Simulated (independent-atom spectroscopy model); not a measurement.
X-ray reflectivity of La₂O₃ / AlN / GaP / GaAs

Simulated: specular X-ray reflectivity by Parratt recursion with Névot-Croce roughness and Henke factors; no beam divergence or background; θ is the grazing angle of incidence, not 2θ. Photon energy 8047.8 eV; layers from the top.

```
layer  density (g/cm³)  thickness (nm)  roughness of its top (nm)
La₂O₃              6.3            5.47                       0.53
  AlN             3.09            13.4                       0.13
  GaP             4.02            48.9                       0.43
 GaAs             5.32       substrate                        0.3
```

```tsv
θ (°)	log₁₀ R
0.06	-0.02
0.07	-0.03
0.08	-0.03
0.09	-0.04
0.1	-0.04
0.11	-0.04
0.12	-0.05
0.13	-0.05
0.14	-0.06
0.15	-0.07
0.16	-0.07
0.17	-0.08
0.18	-0.08
0.19	-0.09
0.2	-0.10
0.21	-0.11
0.22	-0.12
0.23	-0.13
0.24	-0.15
0.25	-0.18
0.26	-0.22
0.27	-0.36
0.28	-0.73
0.29	-1.12
0.3	-0.35
0.31	-0.73
0.32	-0.68
0.33	-0.54
0.34	-0.67
0.35	-0.88
0.36	-0.85
0.37	-0.78
0.38	-0.85
0.39	-1.03
0.4	-1.16
0.41	-1.10
0.42	-1.06
0.43	-1.13
0.44	-1.29
0.45	-1.37
0.46	-1.30
0.47	-1.24
0.48	-1.27
0.49	-1.38
0.5	-1.48
0.51	-1.48
0.52	-1.42
0.53	-1.41
0.54	-1.48
0.55	-1.60
0.56	-1.71
0.57	-1.72
0.58	-1.68
0.59	-1.70
0.6	-1.80
0.61	-1.96
0.62	-2.09
0.63	-2.09
0.64	-2.04
0.65	-2.05
```

The reflectivity stays below one half from 0.27° on. Away from its ends the grid shows 8 minima deeper than 0.02 in log₁₀ R, and log₁₀ R is -2.1 at 0.65°.
